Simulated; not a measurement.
PrAu:
```xyz
4
Lattice="2.0052 -5.6131 0.0000 2.0052 5.6131 0.0000 0.0000 0.0000 4.8039" Properties=species:S:1:pos:R:3 pbc="T T T"
Pr     2.0052    -4.0910     3.6029
Pr     2.0052     4.0910     1.2010
Au     2.0052    -0.9674     3.6029
Au     2.0052     0.9674     1.2010
```
The run started spin-polarised and ended ferromagnetic (5.28 μB per cell).

Relaxed with r²SCAN. Special points in fractions of this cell's reciprocal vectors: Γ (0.000, 0.000, 0.000); Y (-0.500, 0.500, 0.000); C0 (-0.282, 0.718, 0.000); Σ0 (0.282, 0.282, 0.000); Z (0.000, 0.000, 0.500); A0 (0.282, 0.282, 0.500); E0 (-0.282, 0.718, 0.500); T (-0.500, 0.500, 0.500); S (0.000, 0.500, 0.000); R (0.000, 0.500, 0.500).

Task: List the band energies nearest the Fermi level at these points for plane-wave PAW r²SCAN.

Result: In eV from the Fermi level; about four levels below and three above (degenerate sets whole), none deeper than 8.9 eV; points with the same levels are listed once.

```
k                       below                above
----  -----------------------  -------------------
Γ ↑   -0.78 -0.68 -0.65 -0.62       0.06 0.09 0.41
Y ↑   -0.60 -0.58 -0.23 -0.05       0.16 0.40 0.76
C0 ↑  -0.61 -0.51 -0.50 -0.20       0.43 0.82 1.07
Z ↑   -0.68 -0.68 -0.19 -0.19  0.18 0.18 0.83 0.83
A0 ↑  -0.61 -0.61 -0.53 -0.53  0.07 0.07 0.58 0.58
T ↑   -0.65 -0.65 -0.49 -0.49  0.08 0.08 1.09 1.09
S ↑   -0.63 -0.60 -0.44 -0.33       0.49 0.53 0.99
R ↑   -0.57 -0.57 -0.24 -0.24  0.10 0.10 0.32 0.32
Γ ↓   -4.57 -4.54 -4.17 -3.32       0.86 1.12 1.40
Y ↓   -4.64 -4.31 -4.27 -3.63       0.22 0.80 1.19
C0 ↓  -2.08 -1.45 -0.67 -0.49       0.79 1.73 2.10
Z ↓   -3.77 -3.77 -0.15 -0.15  1.26 1.26 1.35 1.35
A0 ↓  -3.44 -3.44 -0.14 -0.14  1.05 1.05 1.51 1.51
T ↓   -3.48 -3.48 -1.49 -1.49  1.85 1.85 1.86 1.86
S ↓   -2.39 -0.89 -0.84 -0.61  0.36 1.45 2.25 2.25
R ↓   -4.32 -4.32 -3.50 -3.50  0.27 0.27 0.72 0.72
```

Space group Cmcm. The workflow started from a Materials Project entry (that database holds measured and hypothetical structures alike); the Crystallography Open Database copy checked does not list it. COD files the formula under space group No. 221, so this cell is another polymorph or a model. Whether it is the stable phase at ambient conditions was not checked. The r²SCAN relaxation kept the symmetry of its start; whether a distortion lowers the energy is not shown. Magnetic state: ferromagnetic, the only order run, not a proven ground state. The 4f shell is in the valence, and the state reached may lie above the lowest one. Other orbital occupations within this spin state were not tried. No Hubbard U is applied. Scalar-relativistic: spin–orbit coupling is off unless named, which matters more the heavier the elements.

Potentials: the later of the program's two PAW sets.
